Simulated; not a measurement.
ZrSi:
```cif
data_Si2Zr2
_chemical_formula_sum 'Zr2 Si2'
_space_group_name_H-M_alt 'P 1'
_space_group_IT_number 1
_cell_length_a 5.32525
_cell_length_b 5.32525
_cell_length_c 3.76955
_cell_angle_alpha 90.000
_cell_angle_beta 90.000
_cell_angle_gamma 138.507
loop_
_space_group_symop_operation_xyz
  'x, y, z'
loop_
_atom_site_label
_atom_site_type_symbol
_atom_site_fract_x
_atom_site_fract_y
_atom_site_fract_z
_atom_site_occupancy
Zr1 Zr 0.64515 0.35485 0.75000 1
Zr2 Zr 0.35485 0.64515 0.25000 1
Si1 Si 0.92140 0.07860 0.75000 1
Si2 Si 0.07860 0.92140 0.25000 1
```

Relaxed with PBE (plane waves, PAW). Indices refer to the conventional cell of Cmcm, a = 3.773 Å, b = 9.960 Å, c = 3.770 Å, α = β = γ = 90.00°.

Task: Simulate the powder diffraction pattern (Cu Kα, λ = 1.54184 Å; lines above 1 %) up to 2θ = 90°.

Result: Simulated powder pattern, Cu Kα, λ = 1.54184 Å (kinematic, ideal powder, no thermal factors, no anomalous dispersion; the 30 strongest lines at most, above 1 %, up to 2θ = 90°):

```json
[
 {"2θ (°)": "25.24", "d (Å)": "3.528", "I/Imax (%)": "14", "hkl": "(110)"},
 {"2θ (°)": "29.72", "d (Å)": "3.006", "I/Imax (%)": "43", "hkl": "(021)"},
 {"2θ (°)": "34.83", "d (Å)": "2.576", "I/Imax (%)": "100", "hkl": "(111)"},
 {"2θ (°)": "36.04", "d (Å)": "2.492", "I/Imax (%)": "46", "hkl": "(130)"},
 {"2θ (°)": "36.07", "d (Å)": "2.490", "I/Imax (%)": "26", "hkl": "(040)"},
 {"2θ (°)": "43.53", "d (Å)": "2.079", "I/Imax (%)": "30", "hkl": "(131)"},
 {"2θ (°)": "43.56", "d (Å)": "2.078", "I/Imax (%)": "18", "hkl": "(041)"},
 {"2θ (°)": "48.24", "d (Å)": "1.886", "I/Imax (%)": "19", "hkl": "(200)"},
 {"2θ (°)": "48.29", "d (Å)": "1.885", "I/Imax (%)": "19", "hkl": "(002)"},
 {"2θ (°)": "55.26", "d (Å)": "1.662", "I/Imax (%)": "3.5", "hkl": "(112)"},
 {"2θ (°)": "55.34", "d (Å)": "1.660", "I/Imax (%)": "1.1", "hkl": "(060)"},
 {"2θ (°)": "57.70", "d (Å)": "1.598", "I/Imax (%)": "13", "hkl": "(221)"},
 {"2θ (°)": "57.77", "d (Å)": "1.596", "I/Imax (%)": "16", "hkl": "(151)"},
 {"2θ (°)": "60.99", "d (Å)": "1.519", "I/Imax (%)": "6.6", "hkl": "(061)"},
 {"2θ (°)": "61.69", "d (Å)": "1.504", "I/Imax (%)": "10", "hkl": "(240)"},
 {"2θ (°)": "61.70", "d (Å)": "1.503", "I/Imax (%)": "19", "hkl": "(132)"},
 {"2θ (°)": "61.73", "d (Å)": "1.503", "I/Imax (%)": "10", "hkl": "(042)"},
 {"2θ (°)": "67.01", "d (Å)": "1.397", "I/Imax (%)": "9.6", "hkl": "(241)"},
 {"2θ (°)": "70.65", "d (Å)": "1.333", "I/Imax (%)": "12", "hkl": "(202)"},
 {"2θ (°)": "70.77", "d (Å)": "1.331", "I/Imax (%)": "12", "hkl": "(170)"},
 {"2θ (°)": "78.51", "d (Å)": "1.218", "I/Imax (%)": "2.7", "hkl": "(023)"},
 {"2θ (°)": "81.21", "d (Å)": "1.184", "I/Imax (%)": "8.5", "hkl": "(311)"},
 {"2θ (°)": "81.28", "d (Å)": "1.184", "I/Imax (%)": "8.5", "hkl": "(113)"},
 {"2θ (°)": "81.32", "d (Å)": "1.183", "I/Imax (%)": "5.9", "hkl": "(261)"},
 {"2θ (°)": "81.40", "d (Å)": "1.182", "I/Imax (%)": "5.5", "hkl": "(081)"},
 {"2θ (°)": "81.92", "d (Å)": "1.176", "I/Imax (%)": "4.3", "hkl": "(330)"},
 {"2θ (°)": "81.97", "d (Å)": "1.175", "I/Imax (%)": "9.4", "hkl": "(242)"},
 {"2θ (°)": "86.74", "d (Å)": "1.123", "I/Imax (%)": "4.1", "hkl": "(331)"},
 {"2θ (°)": "86.80", "d (Å)": "1.122", "I/Imax (%)": "4.1", "hkl": "(133)"},
 {"2θ (°)": "86.82", "d (Å)": "1.122", "I/Imax (%)": "2.5", "hkl": "(043)"}
]
```

The first step of the workflow began from a Materials Project structure, measured or hypothetical; the Crystallography Open Database files this formula in space group No. 63, but the cells were not matched. Its standing as an ambient phase is unchecked. Symmetry was held in the PBE relaxation; whether a distortion lowers the energy is not shown. No spin polarisation was allowed.

Potentials: the later of the program's two PAW sets.
